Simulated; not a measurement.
**CdTe (rock salt): tetragonal (Bain) path**

CdTe (rock salt), conventional cell a = 5.999 Å, b = 5.999 Å, c = 5.999 Å, α = 90.00°, β = 90.00°, γ = 90.00°. The calculation uses the primitive cell of 2 atoms, to which meshes and values per cell refer.

The cubic crystal is stretched along [001] and shrunk across it; the ratio is the stretch along the axis over the stretch across it, 1 for the crystal above. The volume and, as far as symmetry lets them, the atoms relax at each ratio.

All values below come from PBEsol (plane waves to 420 eV, PAW, scalar-relativistic). E is the zero-smearing estimate. Compression counts positive. Meshes differ from point to point; differences under 0.01 eV/atom mean nothing. k meshes: 13×13×13, 14×14×14, 15×15×15. σ∥ − σ⊥ is the stress along the axis minus that across it. CdTe was relaxed with its symmetry unable to fall. Spin-orbit coupling is left out, though Te is heavy. This is one of several known forms of CdTe; the measured ambient cells at hand have space group No. 216. The zero of ΔE is the cubic cell at ratio 1.

```json
[
 {"ratio": "0.660", "ΔE (eV/atom)": "0.60", "V (Å³/atom)": "39.63", "σ∥ − σ⊥ (GPa)": "11.1"},
 {"ratio": "0.694", "ΔE (eV/atom)": "0.50", "V (Å³/atom)": "36.56", "σ∥ − σ⊥ (GPa)": "13.1"},
 {"ratio": "0.707", "ΔE (eV/atom)": "0.47", "V (Å³/atom)": "35.57", "σ∥ − σ⊥ (GPa)": "13.7"},
 {"ratio": "0.729", "ΔE (eV/atom)": "0.40", "V (Å³/atom)": "34.06", "σ∥ − σ⊥ (GPa)": "14.5"},
 {"ratio": "0.763", "ΔE (eV/atom)": "0.31", "V (Å³/atom)": "32.03", "σ∥ − σ⊥ (GPa)": "15.1"},
 {"ratio": "0.797", "ΔE (eV/atom)": "0.23", "V (Å³/atom)": "30.45", "σ∥ − σ⊥ (GPa)": "14.6"},
 {"ratio": "0.831", "ΔE (eV/atom)": "0.15", "V (Å³/atom)": "29.21", "σ∥ − σ⊥ (GPa)": "13.4"},
 {"ratio": "0.866", "ΔE (eV/atom)": "0.09", "V (Å³/atom)": "28.29", "σ∥ − σ⊥ (GPa)": "11.1"},
 {"ratio": "0.900", "ΔE (eV/atom)": "0.05", "V (Å³/atom)": "27.66", "σ∥ − σ⊥ (GPa)": "8.4"},
 {"ratio": "0.934", "ΔE (eV/atom)": "0.02", "V (Å³/atom)": "27.26", "σ∥ − σ⊥ (GPa)": "5.3"},
 {"ratio": "0.969", "ΔE (eV/atom)": "0.00", "V (Å³/atom)": "27.04", "σ∥ − σ⊥ (GPa)": "2.3"},
 {"ratio": "1.000", "ΔE (eV/atom)": "0.00", "V (Å³/atom)": "26.99", "σ∥ − σ⊥ (GPa)": "0.0"},
 {"ratio": "1.003", "ΔE (eV/atom)": "0.00", "V (Å³/atom)": "26.99", "σ∥ − σ⊥ (GPa)": "-0.2"},
 {"ratio": "1.037", "ΔE (eV/atom)": "0.00", "V (Å³/atom)": "27.06", "σ∥ − σ⊥ (GPa)": "-2.3"},
 {"ratio": "1.071", "ΔE (eV/atom)": "0.02", "V (Å³/atom)": "27.24", "σ∥ − σ⊥ (GPa)": "-3.8"},
 {"ratio": "1.106", "ΔE (eV/atom)": "0.03", "V (Å³/atom)": "27.52", "σ∥ − σ⊥ (GPa)": "-5.0"},
 {"ratio": "1.140", "ΔE (eV/atom)": "0.05", "V (Å³/atom)": "27.88", "σ∥ − σ⊥ (GPa)": "-6.0"}
]
```

Key numbers:

| Quantity | Result |
|---|---|
| Starting structure (ratio 1) on this path | an energy minimum |

The 17 points together took very roughly 16 core-minutes.

(Under strain, the slope of the energy per volume gives the stress and its curvature an elastic modulus.)
